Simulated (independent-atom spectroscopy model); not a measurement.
# X-ray reflectivity of BaTiO₃ / SiC

Calculated: specular X-ray reflectivity by Parratt recursion with Névot-Croce roughness and Henke factors; no beam divergence or background; θ is the grazing angle of incidence, not 2θ. Photon energy 17479.3 eV; layers from the top.

```
 layer  density (g/cm³)  thickness (nm)  roughness of its top (nm)
BaTiO₃             5.28            2.46                       0.54
   SiC             3.21       substrate                       0.21
```

(θ (°), log₁₀ R): (0.100, -0.02), (0.150, -1.08), (0.200, -1.66), (0.250, -2.03), (0.300, -2.32), (0.350, -2.59), (0.400, -2.84), (0.450, -3.08), (0.500, -3.34), (0.550, -3.61), (0.600, -3.90), (0.650, -4.22), (0.700, -4.60), (0.750, -5.05), (0.800, -5.63), (0.850, -6.23), (0.900, -6.09), (0.950, -5.81), (1.000, -5.67), (1.050, -5.62), (1.100, -5.63), (1.150, -5.69), (1.200, -5.78), (1.250, -5.90), (1.300, -6.05), (1.350, -6.21), (1.400, -6.39), (1.450, -6.58), (1.500, -6.75), (1.550, -6.90), (1.600, -7.01), (1.650, -7.09), (1.700, -7.14), (1.750, -7.19), (1.800, -7.24), (1.850, -7.30), (1.900, -7.36), (1.950, -7.44), (2.000, -7.51), (2.050, -7.59), (2.100, -7.68), (2.150, -7.76), (2.200, -7.85), (2.250, -7.93), (2.300, -8.01), (2.350, -8.10), (2.400, -8.18), (2.450, -8.26), (2.500, -8.34), (2.550, -8.42)

The reflectivity stays below one half from 0.15° on. Away from its ends the grid shows 1 minimum deeper than 0.02 in log₁₀ R, and log₁₀ R is -8.4 at 2.55°.
